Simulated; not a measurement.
### Question
NaSnN in space group P6_3mc (No. 186; Sn on 2a, Na on 2b, N on 2b) is relaxed with DFT-PBE with PAW potentials. What lattice parameters of the conventional cell result?

### Answer
a = 3.367 Å, c = 11.015 Å.

### Question
Give the free coordinates with the occupied sites.

### Answer
In one choice of origin and axes:

```
atom  site  symmetry       x       y       z
----  ----  --------  ------  ------  ------
Sn      2a       3m.  0.0000  0.0000  0.0009
Na      2b       3m.  0.3333  0.6667  0.2443
N       2b       3m.  0.6667  0.3333  0.0994
```

### Question
Is it a metal or does it have a gap at this level?

### Answer
A gap of 0.92 eV, indirect.

The measured cell (COD 7100128, doi:10.1039/b505208d; 220 K, pressure taken as ambient) has 17.44 Å³ per atom; the computed volume differs by 3.3 %, which includes thermal expansion and zero-point motion.

The workflow started from an entry of the Crystallography Open Database (COD, 220 K). Whether it is the stable phase at ambient conditions was not checked. The cell was relaxed with PBE under the symmetry of its start; whether a distortion lowers the energy is not shown. Spin–orbit coupling is left out wherever it is not named.

Potentials: the later of the program's two PAW sets.
